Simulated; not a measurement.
Input file for the program:

Input:
```yaml
crystal:
  lattice:
    - [4.30381, 0.0, 0.0]
    - [0.0, 4.30381, 0.0]
    - [0.0, 0.0, 12.173]
  atoms:
    - { symbol: In, position: [0.0, 0.0, 0.0] }
    - { symbol: As, position: [0.5, 0.0, 0.123888] }
    - { symbol: Ga, position: [0.5, 0.5, 0.248517] }
    - { symbol: Sb, position: [0.0, 0.5, 0.373888] }
    - { symbol: Ga, position: [0.0, 0.0, 0.499259] }
    - { symbol: Sb, position: [0.5, 0.0, 0.624629] }
    - { symbol: Ga, position: [0.5, 0.5, 0.75] }
    - { symbol: Sb, position: [0.0, 0.5, 0.875371] }
kpoints:
  mp_grid: { grid: [6, 6, 2] }
basis: { xc_grid: 2 }
hamiltonian:
  xc: pbe
  pseudopotentials: { paw: { folder: ./paw }, kind: paw }
scf:
  occupations: { method: gaussian, width: 0.05 }
relax:
  f_tol: 0.02
  max_steps: 150
  cell: {}
output: { eigenvalues: true }
```

Output (shortened):

```
Pseudopotential: In, paw, valence charge 13
Pseudopotential: As, paw, valence charge 15
Pseudopotential: Ga, paw, valence charge 13
Pseudopotential: Sb, paw, valence charge 15
Functional definition: PBE
Crystal: 8 atoms, lattice volume = 225.478 Å³
Basis set: ecut = 420 eV, 4361 PW (Γ), exchange–correlation on 60×60×180 points (8 copies of the dense FFT grid, shifted against one another)
Bands: 68, of which v1, the nominal top of the filled ones, is band 56 counted from 1 (55 counted from 0)
Symmetry: 4 space group operations
Space group: Pmm2 (ITA 25), of the structure as read, at distance tolerance 6.1e-5 Å
k-points: 32 of 72
SCF 1 converged in 14 iterations: F = -41257.787901 eV  dr2 = 4.38e-8
relax step   1: F+E_penalty+E_count = -41257.78790094 eV  Δ(F+E_penalty+E_count) = +0.000e0 eV  max|allowed force component| = 1.486e0 eV/Å  Δτ_max = 0.0000 Å  P = +3.749 GPa  Ω = 225.478 Å³  (14 SCF iters, dr2 threshold 1.00e-7 eV, accepted)
Crystal: 8 atoms, lattice volume = 240.060 Å³
Basis set: ecut = 420 eV, 4741 PW (Γ), exchange–correlation on 60×60×180 points (8 copies of the dense FFT grid, shifted against one another)
SCF 2 converged in 7 iterations: F = -41258.140902 eV  dr2 = 5.26e-7
relax step   2: F+E_penalty+E_count = -41258.14090164 eV  Δ(F+E_penalty+E_count) = -3.530e-1 eV  max|allowed force component| = 7.819e-1 eV/Å  Δτ_max = 0.1948 Å  P = -0.072 GPa  Ω = 240.060 Å³  energy of the carried Pulay correction = -2.064e-3 eV  (7 SCF …
Crystal: 8 atoms, lattice volume = 240.155 Å³
SCF 3 converged in 6 iterations: F = -41258.195825 eV  dr2 = 5.66e-7
relax step   3: F+E_penalty+E_count = -41258.19582498 eV  Δ(F+E_penalty+E_count) = -5.492e-2 eV  max|allowed force component| = 1.043e-1 eV/Å  Δτ_max = 0.0616 Å  P = -0.120 GPa  Ω = 240.155 Å³  energy of the carried Pulay correction = -2.077e-3 eV  (6 SCF …
Crystal: 8 atoms, lattice volume = 239.651 Å³
Basis set: ecut = 420 eV, 4721 PW (Γ), exchange–correlation on 60×60×180 points (8 copies of the dense FFT grid, shifted against one another)
SCF 4 converged in 5 iterations: F = -41258.200800 eV  dr2 = 3.94e-7
relax step   4: F+E_penalty+E_count = -41258.20079972 eV  Δ(F+E_penalty+E_count) = -4.975e-3 eV  max|allowed force component| = 2.217e-2 eV/Å  Δτ_max = 0.0265 Å  P = -0.020 GPa  Ω = 239.651 Å³  energy of the carried Pulay correction = -2.008e-3 eV  (5 SCF …
Crystal: 8 atoms, lattice volume = 239.570 Å³
Basis set: ecut = 420 eV, 4725 PW (Γ), exchange–correlation on 60×60×180 points (8 copies of the dense FFT grid, shifted against one another)
SCF 5 converged in 5 iterations: F = -41258.200934 eV  dr2 = 2.04e-8
relax step   5: F+E_penalty+E_count = -41258.20093382 eV  Δ(F+E_penalty+E_count) = -1.341e-4 eV  max|allowed force component| = 7.742e-3 eV/Å  Δτ_max = 0.0027 Å  P = -0.006 GPa  Ω = 239.570 Å³  energy of the carried Pulay correction = -1.996e-3 eV  (5 SCF …
Crystal: 8 atoms, lattice volume = 239.570 Å³
SCF 6 converged in 8 iterations: F = -41258.202860 eV  dr2 = 1.61e-11
relax step   6: F+E_penalty+E_count = -41258.20286033 eV  Δ(F+E_penalty+E_count) = -1.927e-3 eV  max|allowed force component| = 7.830e-3 eV/Å  Δτ_max = 0.0000 Å  P = -0.009 GPa  Ω = 239.570 Å³  stress off target by 2.61e-2 GPa  SCF on the basis re-selected at …
SCF converged after 8 iterations
Free energy (F): -41258.202860 eV
Harris-Foulkes:  -41258.202860 eV  (|F-HF|=2.91e-11)
Internal energy: -41258.201952 eV  (E = F + TS)
E sigma→0 (E₀):  -41258.202406 eV
Entropy (-TS):   -0.000909 eV (-0.114 meV/atom)
Fermi energy:    7.179969 eV
--- Per-component energies (eV) ---
  E_band       = -1155.603549
  E_kinetic    = 1137.023328
  E_local      = -13956.239913  (includes V_loc(G=0)·N_el)
  E_nonlocal   = 824.370744
  E_hartree    = 7061.144027
  E_xc         = -695.404498
  E_vxc        = -597.614265  (∫ρ·V_xc dr)
  E_paw        = -25830.576328  (= ΣΔE_a)
  E_vpaw       = -2685.431539  (= ΣTr[D̂ρ^β])
  E_aug_tail   = -0.000076  (compensation charges beyond the density's cutoff)
  E_ewald      = -9798.519235
  E_smearing   = -0.000909  (= −TS)
  E_closure    =  0.000000  (closes the sum)
  Σ components = -41258.202860   (vs F -41258.202860, Δ=0.00e0)
--- Forces (eV/Å), atoms counted from 1 ---
  atom   1  In     0.00000000     0.00000000    -0.00224633
  atom   2  As     0.00000000     0.00000000     0.00713035
  atom   3  Ga     0.00000000     0.00000000    -0.00782957
  atom   4  Sb     0.00000000     0.00000000     0.00612058
  atom   5  Ga     0.00000000     0.00000000    -0.00643361
  atom   6  Sb     0.00000000     0.00000000     0.00395878
  atom   7  Ga     0.00000000     0.00000000    -0.00336650
  atom   8  Sb     0.00000000     0.00000000     0.00266726
  max |Σ_I F_I| component: 9.68e-7 eV/Å
--- Stress (GPa, compression-positive) ---
        0.008078       0.000000       0.000000
        0.000000      -0.026071       0.000000
        0.000000       0.000000      -0.007813
  P = ⅓ Tr σ = -0.0086 GPa (-0.086 kbar)
--- Band table (eV; the first three rows and the last of 32) ---
  k-point 0: bands = ["-28.2189", "-28.2127", "-28.2109", "-28.2051", "-28.2003", "-21.5059", "-21.5051", "-21.5040", "-21.4929", "-21.4878", "-21.4853", "-21.4836", "-21.4807", "-21.4713", "-21.4648", "-21.3969", "-21.3906", "-21.3878", "-21.3765", …
  k-point 1: bands = ["-28.2189", "-28.2127", "-28.2109", "-28.2051", "-28.2003", "-21.5059", "-21.5051", "-21.5040", "-21.4929", "-21.4878", "-21.4853", "-21.4836", "-21.4807", "-21.4713", "-21.4648", "-21.3969", "-21.3906", "-21.3878", "-21.3765", …
  k-point 2: bands = ["-28.2188", "-28.2127", "-28.2110", "-28.2051", "-28.2003", "-21.5055", "-21.5050", "-21.5040", "-21.4927", "-21.4880", "-21.4857", "-21.4827", "-21.4807", "-21.4712", "-21.4650", "-21.3969", "-21.3905", "-21.3879", "-21.3756", …
  k-point 31: bands = ["-28.2183", "-28.2129", "-28.2111", "-28.2052", "-28.2001", "-21.5064", "-21.5055", "-21.4999", "-21.4907", "-21.4894", "-21.4864", "-21.4819", "-21.4777", "-21.4689", "-21.4664", "-21.3982", "-21.3884", "-21.3864", "-21.3727", …
--- Relaxed structure (5 steps of the walk, 5 accepted, 1 SCFs on fresh bases) ---
  F+E_penalty+E_count = -41258.20286033 eV   max|allowed force component| = 7.830e-3 eV/Å   (the final SCF, on the basis selected at the relaxed cell)
  cell:  # Å, volume = 239.5695 Å³
    - [4.401970174736265, 0.0, 0.0]
    - [0.0, 4.382652844457356, 0.0]
    - [0.0, 0.0, 12.417879078665013]
  atoms:
    - { symbol: In, position: [0.0, 0.0, 0.012816821328924513] }
    - { symbol: As, position: [0.5, 0.0, 0.13732442076161633] }
    - { symbol: Ga, position: [0.5, 0.5, 0.24575303685333208] }
    - { symbol: Sb, position: [0.0, 0.5, 0.37004049387012955] }
    - { symbol: Ga, position: [0.0, 0.0, 0.495309690756519] }
    - { symbol: Sb, position: [0.5, 0.0, 0.6197782762503212] }
    - { symbol: Ga, position: [0.5, 0.5, 0.7456081828231903] }
    - { symbol: Sb, position: [0.0, 0.5, 0.8689210773559667] }
```

Cost: around 8 core-minutes (rough) on shared cores.

The start of the workflow was typed in or built on a structure type; neither database checked (COD, Materials Project) lists it. Its standing as an ambient phase is unchecked. The PBE relaxation kept the symmetry of its start; its stability against distortions is not shown here. Spin–orbit coupling is left out wherever it is not named.

Potentials: the earlier of the program's two PAW sets.

The program is a plane-wave DFT code.
